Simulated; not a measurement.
Level of theory: DFT PBE, scalar-relativistic, plane waves, PAW. All cells share a 420 eV cutoff and Γ-centred k meshes spaced about 0.3 Å⁻¹ or finer (0.25 for metals, 2π included). Collinear spin where magnetic atoms keep a moment.

A search for MgTi2N3 relaxed 19 candidates briefly (structure types from databases with the species swapped, cells proposed by chemical analogy and random cells on Wyckoff sites, of up to 12 atoms) and refined the best few, then tested the leader with random kicks and phonons.

The zero of energy is the elements' standard structures at the same level (N₂ as a molecule); no fitted shifts are applied.

Question: What did the search find?

Answer: Space group P-3m1 (No. 164), trigonal, a = 3.010 Å, c = 7.490 Å. Around Mg lie 6 N at 2.20 Å, 6 Mg at 3.01 Å and 6 Ti at 3.05 Å; Ti has 6 N at 2.08–2.14 Å, 9 Ti at 3.01–3.03 Å and 3 Mg at 3.05 Å; N on a site of symmetry 3m has 3 Ti at 2.08 Å and 3 Mg at 2.20 Å; N on a site of symmetry -3m is surrounded by 6 Ti at 2.14 Å. It came from a cell built on the sites of a database cell of NaFe2O3 (P-3m1). The next of the refined candidates, in Immm (No. 71), is level with it within the noise. Its energy over the elements is −1.45 eV/atom, and it has no gap on the mesh, with no moments. Its phonons show no imaginary mode on the q points computed. With its atoms moved at random it came back.

```
CELL_PARAMETERS angstrom
3.00990 0.00000 0.00000
-1.50495 2.60665 0.00000
0.00000 0.00000 7.49025
ATOMIC_POSITIONS crystal
Mg 0.00000 0.00000 0.50000
Ti 0.33333 0.66667 0.16607
Ti 0.66667 0.33333 0.83393
N 0.33333 0.66667 0.68088
N 0.66667 0.33333 0.31912
N 0.00000 0.00000 0.00000
```

It is the lowest that this search found, not a proven ground state; larger cells weren't tried, and a mixture of other phases may lie lower. The runs of the search kept here took about 91 CPU minutes on AMD EPYC 7R43 64-Core Processor (Zen 3), a shared host. Some candidate types were left out of the draw beforehand, so a known form may be missing.
